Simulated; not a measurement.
NaCl (rock salt, space group No. 225) under volume change, plane-wave PAW r²SCAN, scaled uniformly.

```
V (Å³/atom)  E − E(relaxed) (meV/atom)  P (GPa)  gap on the k-mesh (eV)
-----------  -------------------------  -------  ----------------------
20.055                             [?]      [?]                     [?]
20.716                             7.7     1.97                    6.25
21.377                             [?]      [?]                     [?]
22.038                             0.0     0.00                    5.97
22.699                             1.6    -0.76                    5.85
23.360                             6.1    -1.39                    5.73
24.021                            13.0    -1.93                    5.63
```

**Question.** Fill in the missing entries.

**Answer.** 
- 20.055, E − E(relaxed) (meV/atom): 18.4
- 20.055, P (GPa): 3.25
- 20.055, gap on the k-mesh (eV): 6.40
- 21.377, E − E(relaxed) (meV/atom): 1.8
- 21.377, P (GPa): 0.90
- 21.377, gap on the k-mesh (eV): 6.10

**Question.** What does a third-order Birch–Murnaghan fit give for V₀, B₀ and B′?

**Answer.** V₀ = 22.04 Å³/atom, B₀ = 27.5 GPa, B′ = 4.7.

**Question.** How does the gap respond to pressure near equilibrium?

**Answer.** dE_g/d ln V ≈ -4.3 eV, so dE_g/dP = −(dE_g/d ln V)/B₀ ≈ 150 meV/GPa (for the gap sampled on this mesh).

Space group Fm-3m (rock salt). The r²SCAN relaxation kept the symmetry of its start; of distortions, only those at the zone centre were tested.

Potentials: the earlier of the program's two PAW sets. The files were generated under PBE; for other functionals the program regenerates the frozen cores, and for LDA and PBEsol the local potential too.
